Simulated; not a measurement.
## Two runs on La3AlN

Structure from Materials Project entry mp-4505 (possibly hypothetical), not relaxed further.

First run: DFT, LDA, all-electron LAPW, scalar-relativistic.

Command: `dft run input.yaml --threads 2 --pin off --max-ram 6144MiB --backend cpu --events-out ev --progress --plain --runs-dir out` The run took 62 s on 2 threads of Arm Neoverse V2 (shared host).

```yaml
crystal:
  lattice:
    - [5.0975180767, 0.0, 0.0]
    - [0.0, 5.0975180767, 0.0]
    - [0.0, 0.0, 5.0975180767]
  atoms:
    - { symbol: La, position: [0.5, 0.5, 0.0] }
    - { symbol: La, position: [0.0, 0.5, 0.5] }
    - { symbol: La, position: [0.5, 0.0, 0.5] }
    - { symbol: Al, position: [0.0, 0.0, 0.0] }
    - { symbol: "N", position: [0.5, 0.5, 0.5] }
kpoints:
  mp_grid: { grid: [6, 6, 6] }
  band_path:
    path:
      - [0.0, 0.0, 0.0]
      - [0.0, 0.5, 0.0]
      - [0.5, 0.5, 0.0]
      - [0.0, 0.0, 0.0]
      - [0.5, 0.5, 0.5]
      - [0.0, 0.5, 0.0]
      - [0.5, 0.5, 0.5]
      - [0.5, 0.5, 0.0]
    npoints: 14
scf:
  occupations: { method: fermi_dirac, width: 0.08 }
hamiltonian:
  xc: lda
  pseudopotentials: { kind: all_electron, lapw: { basis_error: 0.001 } }
output:
  forces: true
  stress: true
  eigenvalues: true
  populations: true
  dos: { projected: true, de: 0.2, e_range: [-14, 8] }
```

Result: converged; pressure -4.37 GPa; 11 SCF iterations.

Spin–orbit coupling is left out, though it moves levels of the heavy atoms by tenths of an eV or more.

The input is then changed:

```diff
@@ -11,5 +11,5 @@
     - { symbol: "N", position: [0.5, 0.5, 0.5] }
 kpoints:
-  mp_grid: { grid: [6, 6, 6] }
+  mp_grid: { grid: [3, 3, 3] }
   band_path:
     path:
@@ -25,4 +25,5 @@
 scf:
   occupations: { method: fermi_dirac, width: 0.08 }
+  mixing: { preconditioner: resta }
 hamiltonian:
   xc: lda
@@ -33,4 +34,3 @@
   eigenvalues: true
   populations: true
-  dos: { projected: true, de: 0.2, e_range: [-14, 8] }
```

Question: What does the second run give?

Answer: It converged; energy at zero smearing +2.1 meV/atom from the first run; pressure -4.12 GPa; 10 SCF iterations.

The results part of its log:

```
SCF 1 converged in 10 iterations: F = -700870.148952 eV  dr2 = 1.41e-8
NSCF: frozen V_eff on 99 k-points
SCF converged after 10 iterations
Free energy (F): -700870.148952 eV
Harris-Foulkes:  -700870.148952 eV  (|F-HF|=1.41e-8)
Internal energy: -700870.093364 eV  (E = F + TS)
E sigma→0 (E₀):  -700870.121158 eV
Entropy (-TS):   -0.055588 eV (-11.118 meV/atom)
Fermi energy:    13.107567 eV
--- Per-component energies (eV) ---
  E_band       = -8420.502851
  E_kinetic    = 747797.676710
  E_xc         = -16782.263008
  E_electrostatic = -1431885.507066  (all electrons and nuclei)
  E_smearing   = -0.055588  (= −TS)
  E_closure    = 0.000000  (closes the sum)
  E_atoms      = -700836.359731  (free atoms, spherical and without spin; not in F)
  Σ components = -700870.148952   (vs F -700870.148952, Δ=0.00e0)
  Basis errors (estimates in eV, not in F): energy 4.1e-4 per atom: plane waves 3.8e-4 (2.2e-4 summed), levels above the bands 1.6e-12, relativity 7.9e-9, radial functions 3.4e-5, core shells 9.3e-9; eigenvalues (radial functions only) 1.9e-6; not estimated: angular momenta, meshes, grids; target (lapw.basis_error) 1.0e-3; muffin-tin radii N 1.173 Å, Al 1.376 Å, La 1.376 Å
--- Forces (eV/Å), atoms counted from 1 ---
  atom   1  La     0.00000000     0.00000000    -0.00000000
  atom   2  La     0.00000000    -0.00000000     0.00000000
  atom   3  La     0.00000000    -0.00000000    -0.00000000
  atom   4  Al    -0.00000000     0.00000000     0.00000000
  atom   5  N      0.00000000    -0.00000000     0.00000000
  max |Σ_I F_I| component: 1.32e-29 eV/Å
--- Stress (GPa, compression-positive) ---
       -4.119622      -0.000000       0.000000
       -0.000000      -4.119622       0.000000
        0.000000       0.000000      -4.119622
  P = ⅓ Tr σ = -4.1196 GPa (-41.196 kbar)
--- Band table (eV) ---
  k-point 0: bands = ["-359.5798", "-245.3633", "-245.3633", "-245.3633", "-179.2619", "-179.2619", "-179.2619", "-179.2619", "-179.2619", "-179.2619", "-179.1706", "-179.1706", "-179.1706", "-88.8751", "-83.6418", "-83.6418", "-83.6417", "-83.6376", "-83.6376", "-83.6376", "-83.5859", "-83.5859", "-83.5859", "-83.5857", "-83.5857", "-83.5857", "-83.5509", "-83.5508", "-83.5508", "-51.0759", "-51.0759", "-51.0759", "-19.6756", "-19.3483", "-19.3483", "-3.9787", "-3.9787", "-3.9787", "-3.0412", "-3.0412", "-3.0412", "-2.6467", "-2.6467", "-2.6467", "-0.4330", "7.8161", "11.5057", "11.5057", "11.5057", "12.0820", "12.0820", "12.1435", "12.1435", "12.1435", "13.8721", "13.8721", "13.8721", "14.6199", "15.0204", "15.0204", "15.0204", "15.2288", "15.2288"]
  k-point 1: bands = ["-359.5798", "-245.3633", "-245.3633", "-245.3633", "-179.2619", "-179.2619", "-179.2619", "-179.2619", "-179.2619", "-179.2619", "-179.1706", "-179.1706", "-179.1706", "-88.8751", "-83.6418", "-83.6418", "-83.6417", "-83.6376", "-83.6376", "-83.6376", "-83.5859", "-83.5858", "-83.5858", "-83.5857", "-83.5857", "-83.5857", "-83.5509", "-83.5508", "-83.5508", "-51.0759", "-51.0759", "-51.0759", "-19.6076", "-19.4174", "-19.3474", "-3.9437", "-3.8244", "-3.8244", "-3.2083", "-3.1322", "-3.1322", "-3.0754", "-2.7494", "-2.7494", "0.5179", "8.5160", "9.9351", "11.2015", "11.2911", "11.2911", "12.4071", "12.4568", "12.4568", "13.0448", "13.9584", "14.0720", "14.0720", "14.2020", "14.9275", "14.9275", "14.9277", "15.0094", "15.1603"]
  k-point 2: bands = ["-359.5798", "-245.3633", "-245.3633", "-245.3633", "-179.2619", "-179.2619", "-179.2619", "-179.2619", "-179.2619", "-179.2619", "-179.1706", "-179.1706", "-179.1706", "-88.8751", "-83.6418", "-83.6418", "-83.6417", "-83.6376", "-83.6376", "-83.6376", "-83.5858", "-83.5858", "-83.5858", "-83.5858", "-83.5857", "-83.5857", "-83.5508", "-83.5508", "-83.5508", "-51.0759", "-51.0759", "-51.0759", "-19.5498", "-19.4287", "-19.3916", "-4.5063", "-3.6434", "-3.6309", "-3.3549", "-3.1772", "-3.1488", "-2.9510", "-2.8062", "-2.6338", "1.1446", "8.8870", "9.6715", "9.7240", "11.0756", "11.6220", "11.9498", "12.0359", "13.2781", "13.4462", "13.6695", "14.2729", "14.7049", "14.7762", "14.8984", "14.9246", "14.9702", "14.9888", "15.0419"]
  k-point 3: bands = ["-359.5798", "-245.3633", "-245.3633", "-245.3633", "-179.2619", "-179.2619", "-179.2619", "-179.2619", "-179.2619", "-179.2619", "-179.1706", "-179.1706", "-179.1706", "-88.8751", "-83.6418", "-83.6418", "-83.6417", "-83.6376", "-83.6376", "-83.6376", "-83.5858", "-83.5858", "-83.5858", "-83.5858", "-83.5858", "-83.5857", "-83.5508", "-83.5508", "-83.5508", "-51.0759", "-51.0759", "-51.0759", "-19.5103", "-19.4275", "-19.4275", "-5.0231", "-3.6510", "-3.6218", "-3.6218", "-2.9577", "-2.9577", "-2.7231", "-2.6387", "-2.6387", "1.6425", "8.6869", "9.3996", "9.4734", "9.4734", "11.6760", "12.6831", "12.6831", "13.7274", "13.7274", "14.1499", "14.4720", "14.4720", "14.8094", "14.8095", "14.8872", "14.8872", "14.9972", "14.9972"]
--- Löwdin populations: 5 sites ---
  site symbol       q [e]
     0     La     56.6353
     1     La     56.6353
     2     La     56.6353
     3     Al     13.4547
     4      N      7.5738
  spilling = 0.000344 (of n_electrons = 191.000000)
```
